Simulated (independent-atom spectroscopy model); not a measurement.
**BaMg₂Pb₂: X-ray fluorescence**

Material: BaMg₂Pb₂, density 6.586 g/cm³ (from a cell in the Crystallography Open Database). Calculated with the Sherman equation for a thick sample under monochromatic light: primary fluorescence only, ideal detector. Only a fixed set of main lines is modelled (Kα, Kβ; from Sc Lℓ, Lη, Lα, Lβ1-4,6,15, Lγ1-3; from Gd Mα and Mβ, which are rough), and Siegbahn partners within 80 eV are merged at their weighted mean. Lines under 1 keV or 0.3 % are left out.

Conditions: 15 keV photons, incidence 45°, take-off 45° from the surface.

| energy (keV) | assignment | relative intensity | depth (μm) |
| --- | --- | --- | --- |
| 2.347 | Pb Mα1,2 | 2.5 | 0.91 |
| 2.444 | Pb Mβ | 1.0 | 0.99 |
| 4.465 | Ba Lα1,2 | 1.1 | 1.3 |
| 4.827 | Ba Lβ1 | 0.74 | 1.5 |
| 4.897 | Ba Lβ3,4 | 0.40 | 1.5 |
| 9.184 | Pb Lℓ | 4.7 | 4.1 |
| 10.450 | Pb Lα2 | 11.2 | 5.1 |
| 10.551 | Pb Lα1 | 100.0 | 5.1 |
| 12.142 | Pb Lβ6 | 1.7 | 6.2 |
| 12.620 | Pb Lβ2,15 | 26.9 | 6.5 |

The depth is the 1/e sampling depth of each line in this geometry.

No peak is listed for Mg: its lines are not excited, lie outside the range or fall under the cut.
